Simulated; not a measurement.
Starting cell, Sn (beta-Sn type, space group I4_1/amd):

```
Sn
1.0
   -2.91651     2.91651     1.57919
    2.91651    -2.91651     1.57919
    2.91651     2.91651    -1.57919
Sn
2
Direct
  0.75000   0.25000   0.50000
  0.00000   0.00000   0.00000
```

Two-dimensional scan of atom 2 (Sn, nearest neighbour Sn at 3.022 Å; its periodic images, 3.158 Å or more away, move with it): u runs along (0.707, 0.707, 0.000), v along (0.000, 0.000, 1.000) (Cartesian). Cell and other atoms are fixed.

Calculation: PBEsol (plane waves to 420 eV, PAW, scalar-relativistic). k mesh 13×13×13 (Γ-centred), Fermi-Dirac smearing 0.05 eV. Energies are smeared free energies. With partly filled bands, energies and forces of such displacements shift with the k mesh and the smearing. Sn was relaxed with its symmetry unable to fall. Going to a 17×17×17 mesh shifts the undisplaced cell's total energy by about as much as the couplings below, so these couplings, and whether they fall under 5 % or 20 %, hold for this mesh only; that they are small beside the larger single changes is the safe reading.

Changes of ΔE (eV/cell) from the point u = 0.000 Å, v = 0.000 Å when one coordinate moves alone (two changes are said to add if the coupling is within 5 % of the smaller one, nearly so within 20 %):

```csv
point,change
"u = 0.000 Å, v = -0.450 Å",0.0332
"u = 0.000 Å, v = -0.225 Å",0.0098
"u = -0.450 Å, v = 0.000 Å",0.4039
"u = -0.225 Å, v = 0.000 Å",0.0978
"u = 0.225 Å, v = 0.000 Å",0.0978
"u = 0.450 Å, v = 0.000 Å",0.4039
"u = 0.000 Å, v = 0.225 Å",0.0098
"u = 0.000 Å, v = 0.450 Å",0.0332
```

Problem. What is the change at u = 0.450 Å, v = 0.450 Å, where both move, and how far is it from the sum?

Solution. The sum of the single changes is 0.4039 + (0.0332) = 0.4371; the calculation gives 0.4347, so the coupling contributes -0.0024 (under 20 % of the smaller single change, nearly additive).

Problem. Do the two effects add at u = -0.225 Å, v = 0.450 Å? Give the computed change.

Solution. The sum of the single changes is 0.0978 + (0.0332) = 0.1310; the calculation gives 0.1291, so the coupling contributes -0.0019 (under 20 % of the smaller single change, nearly additive).

(For displaced atoms, the force is minus the slope of the energy, and its curvature is a force constant, which sets phonon frequencies.)
